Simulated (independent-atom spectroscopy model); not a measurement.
## Microprobe k-ratios of Mn₅V₂H₄O₁₂

Material: Mn₅V₂H₄O₁₂, density 3.698 g/cm³ (from a DFT-relaxed cell). k-ratios are calculated against notional pure-element standards by Monte Carlo with 8000 tracks; absorption is included, secondary fluorescence is not, and H to Be give no line. Absorption of lines under 1 keV comes from tables that are poor there, so their k-ratios are uncertain by tens of per cent; lines near an edge of the matrix are ill-defined too.

Beam 15 keV at normal incidence, take-off angle 52.5°.

```tsv
line	mass share (%)	k-ratio	k / mass fraction	escaping fraction	mean depth (nm)
Mn Kα	48.0	0.424	0.88	0.98	360
V Kα	17.8	0.159	0.89	0.98	390
O Kα	33.5	0.195	0.58	0.37	520
```

Run: 0.50 s of CPU time on 1 thread of Intel(R) Xeon(R) Processor @ 2.60GHz (shared host), peak memory 0.87 GiB. The time includes the standards where they had not yet been cached.
